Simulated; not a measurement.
The relaxed structure here is a generated cell of GeS: the first start was made by placing the elements on the sites of a structure type, and the end was not matched to a known phase here, so it may be hypothetical.

The end point of a relaxation of GeS. Space group P6₃/mmc (No. 194), NiAs type. The numbers are results of PBEsol (plane waves to 420 eV, PAW, scalar-relativistic), not measurements.

```cif
data_Ge2S2
_chemical_formula_sum 'Ge2 S2'
_space_group_name_H-M_alt 'P63/mmc'
_space_group_IT_number 194
_space_group_name_Hall '-P 6c 2c'
_cell_length_a 3.66770
_cell_length_b 3.66770
_cell_length_c 6.68574
_cell_angle_alpha 90.000
_cell_angle_beta 90.000
_cell_angle_gamma 120.000
loop_
_atom_site_label
_atom_site_type_symbol
_atom_site_symmetry_multiplicity
_atom_site_Wyckoff_symbol
_atom_site_fract_x
_atom_site_fract_y
_atom_site_fract_z
_atom_site_occupancy
Ge1 Ge 2 a 0.00000 0.00000 0.00000 1
S1 S 2 c 0.33333 0.66667 0.25000 1
```

```yaml
volume_per_atom: 19.47 Å³
band_gap: zero (metallic)
Density of states at the Fermi level: about 0.13 states/eV/atom (0.05 eV Fermi–Dirac broadening, 15×15×7 k-mesh)
shortest_distances: Ge–S 2.70 Å; Ge–Ge 3.34 Å
k-mesh: 15×15×7
```

Band energies at high-symmetry points (eV from the Fermi level; labels of this space group; no spin-orbit coupling), from −5 eV up to 1.4 eV:

```csv
point,energies
Γ,-3.60 -2.55 -2.55 -2.25 -2.25 0.21 1.21
M,-4.24 -2.57 -2.25 -1.14 -0.17 0.80
A,-2.39 -2.39 -2.39 -2.39 -1.46 -1.46
L,-4.54 -4.54 -3.72 -3.72 -3.60 -3.60
H,-3.20 -3.20 -2.80 -2.80 -0.39 -0.39
```

No spin polarisation in the result.

The run could not lower the symmetry of its start; a shaken copy of this end point relaxes with PBEsol to Pmc2₁ (No. 26), 0.11 eV/atom lower.
